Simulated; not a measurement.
## Fe, one geometry under several settings

Structure: Fe in a typed cell, space group P4/nmm, 2 atoms, 11.37 Å³ an atom.

```xyz
2
Lattice="-2.8330 2.8330 2.8330 0.0000 0.0000 2.8330 0.0000 2.8330 0.0000" Properties=species:S:1:pos:R:3 pbc="T T T"
Fe   -0.0350    0.0000    0.0000
Fe   -1.3815    1.4165    1.4165
```

DFT with all electrons, full-potential LAPW; PBE, scalar-relativistic, point nuclei, basis target 0.25 meV an atom. Sampling: 4×8×8 Γ-centred k-points, Fermi–Dirac smearing of 0.1 eV. Collinear spin, started from 2.2, 2.2 μB on the atoms as listed. With so few k-points the values aren't converged over the zone. The magnetic state is the lowest met from this start; another order may lie lower. Atoms are numbered as listed.

**Question.** Predict forces, stress and pressure. Where do the moments end?

**Answer.** 
```csv
atom,Fx (eV/Å),Fy (eV/Å),Fz (eV/Å)
Fe1,0.513,0.000,0.000
Fe2,-0.513,0.000,0.000
```

Stress tensor (GPa, compression positive), pressure -0.94 GPa:
```
-1.38  0.00  0.00
 0.00 -0.72  0.00
 0.00  0.00 -0.72
```

Absolute spin moment 4.42 μB a cell, net 4.17; in the spheres Fe1 2.15, Fe2 2.15.

**Question.** The same cell and mesh with Dirac core shells (Fe 2p): how does the result move from the first run?

**Answer.** The pressure goes from -0.94 to -0.93 GPa (+0.004), and the forces stay within 0.001 eV/Å. Absolute spin moment 4.42 μB a cell, net 4.17; in the spheres Fe1 2.15, Fe2 2.15.

Timing: of two timed runs behind this (PBE single point; inputs of 2 atoms), the shorter needed 25 s of wall time and the longer 34 s, on one thread (processor not recorded). Launch command: `dft run in.yaml --backend cpu --pin off --plain --threads 1 --events-out e.ndjson --runs-dir o`. The hosts were shared, so the times are rough. The program was a development build.
